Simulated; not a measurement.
NbP (I4_1md) was relaxed and computed twice (plane waves, PAW), once with LDA and once with r²SCAN.

```
                                                                                              run 1                                                run 2
--------------------  -----------------------------------------------------------------------------  ---------------------------------------------------
cell                  a = 3.3036 Å, b = 3.3036 Å, c = 11.2293 Å, α = 90.00°, β = 90.00°, γ = 90.00°  a = b = 3.3400 Å, c = 11.4506 Å, α = β = γ = 90.00°
ΔH_f (eV/atom)                                                                                -1.12                                                -1.11
B₀ by P(V) fit (GPa)                                                                            208                                                  193
```

Question: Which run used which functional?

Answer: Run 1 is LDA, run 2 is r²SCAN.

All cells were relaxed under the symmetry of their starts (and spin orders); stability against distortions was not tested throughout. Named crystals with no word on spin ran without spin polarisation. Scalar-relativistic: spin–orbit coupling is off unless named, which matters more the heavier the elements.

Potentials: the earlier of the program's two PAW sets. The files were generated under PBE; for other functionals the program regenerates the frozen cores, and for LDA and PBEsol the local potential too.

The program is a plane-wave DFT code.

Formation energies count from the lowest solids of the elements computed at the same level, not from gases.
